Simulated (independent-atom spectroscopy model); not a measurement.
**Electron backscattering and penetration of CaZnAg**

Material: CaZnAg, density 5.395 g/cm³ (from a DFT-relaxed cell). Monte Carlo simulation with 6000 electron tracks, free-atom Dirac elastic cross sections and the Joy-Luo stopping power; no straggling, secondaries or channelling.

Input settings:

```yaml
task: "sem"
elements: ["Ca", "Zn", "Ag"]
counts: [1, 1, 1]
density: 5.395   # g/cm^3
beam_energy: [5, 10, 20]   # keV
tilt: 30   # deg
```

Beam tilt 30° from the normal.

```
beam (keV)  backscatter coefficient  mean exit energy / beam energy  depth holding 99 % of tracks (nm)  median deposition depth (nm)  radius holding 90 % of exits (nm)
         5                     0.37                            0.71                                180                            53                                 99
        10                     0.38                            0.73                                530                           160                                300
        20                     0.39                            0.73                               1600                           480                                940
```

Run: 0.97 s of CPU time on 1 thread of Intel(R) Xeon(R) Processor @ 2.60GHz (shared host), peak memory 0.87 GiB.
